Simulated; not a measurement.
TiC (rock salt)

```
TiC
1.0
    0.00000     2.14662     2.14662
    2.14662     0.00000     2.14662
    2.14662     2.14662     0.00000
Ti C
1 1
Direct
  0.00000   0.00000   0.00000
  0.50000   0.50000   0.50000
```

The slice is a {100} plane (indices of the conventional cell) through the point (0.500, 0.500, 0.500) (fractional), spanned by u = [100] and v = [0 1 -1] in vectors of this cell: u (3.04 Å) and v (3.04 Å, at 90° to u). It covers one period; positions are fractions (u, v).

All values below come from PBEsol (plane waves to 420 eV, PAW, scalar-relativistic). k mesh 19×19×19. Near the nuclei the fields are pseudised (PAW); where an atom keeps semicore shells as valence, they peak there. The relaxation of TiC began in Pnma and ended in this group. TiC is run without spin polarisation. TiC was relaxed with its symmetry unable to fall.

Task: What is the ELF at the midpoint of the shortest Ti–C line in this plane (2.15 Å)?

Result: 0.28.

Task: What is the valence density on the shortest Ti–C line in this plane (2.15 Å), at its midpoint?

Result: 0.53 e/Å³.

Task: Sketch the valence electron density on this plane as a map.

Result: 
```tsv
v \ u	0.00	0.10	0.20	0.30	0.40	0.50	0.60	0.70	0.80	0.90
0.90	0.2	0.2	0.0	-0.3	-0.5	-0.6	-0.5	-0.3	0.0	0.2
0.75	-0.1	-0.2	-0.3	-0.2	0.0	0.1	0.0	-0.2	-0.3	-0.2
0.60	-0.6	-0.5	-0.3	0.4	0.8	0.9	0.8	0.4	-0.3	-0.5
0.45	-0.6	-0.6	-0.3	0.5	0.9	1.0	0.9	0.5	-0.3	-0.6
0.30	-0.3	-0.3	-0.3	-0.1	0.4	0.5	0.4	-0.1	-0.3	-0.3
0.15	0.2	0.1	-0.1	-0.3	-0.5	-0.5	-0.5	-0.3	-0.1	0.1
0.00	0.2	0.2	0.1	-0.3	-0.6	-0.7	-0.6	-0.3	0.1	0.2
```

Values: log₁₀ of the valence density in e/Å³. The scale is logarithmic, as a density can span decades between atoms and voids.
